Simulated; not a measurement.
## HF₃, a known structure type with other elements, at an estimated volume

```xyz
8
Lattice="2.2255 -4.3008 0.0000 2.2255 -1.5746 -4.0022 5.2684 0.0000 0.0000" Properties=species:S:1:pos:R:3 pbc="T T T"
F     6.4662   -2.8153   -3.0017
F     5.0641   -1.1144   -1.5208
F     5.8875   -3.4146   -0.4803
F     3.2533   -3.0602   -1.0006
F     4.6554   -4.7610   -2.4814
F     3.8319   -2.4608   -3.5219
H     0.0000    0.0000    0.0000
H     4.8597   -2.9377   -2.0011
```

Method: r2SCAN, no spin polarisation; PAW, plane waves to 500 eV, 8×8×8 Γ-centred mesh, fermi-dirac occupations (width 0.1 eV), atoms fixed.

Task: Metal or insulator?

Result: It is a metal, with about 23 states/eV a cell as the mean within 0.25 eV of the Fermi level, mostly F p (100 %).

Task: What do density and ELF say about some of the short contacts?

Result: F–H at 1.90 Å: least valence density 0.16 e/Å³ and ELF 0.19 there. These are pseudo-fields; inside the PAW spheres they differ from the all-electron ones.

Task: Which element gives electrons and which takes them?

Result: Bader charges in e: H +0.69, F -0.23. In the mean H gives up most and F takes most.

Task: Is it stable against the elements?

Result: 0.63 eV an atom against the elements' usual phases (free molecules for gases, crystals otherwise, with no correction for O₂ or N₂), so at this geometry it isn't bound against them. Relaxing would lower it.

Origin: a known structure type with other elements, at an estimated volume, so it need not be a known compound. Caveats: many states at the Fermi level without spin polarisation, so a magnetic state may lie lower.

Cost: the run behind this (8 atoms in its input) took 35 s of wall time on one thread (processor not recorded). The program was a development build.
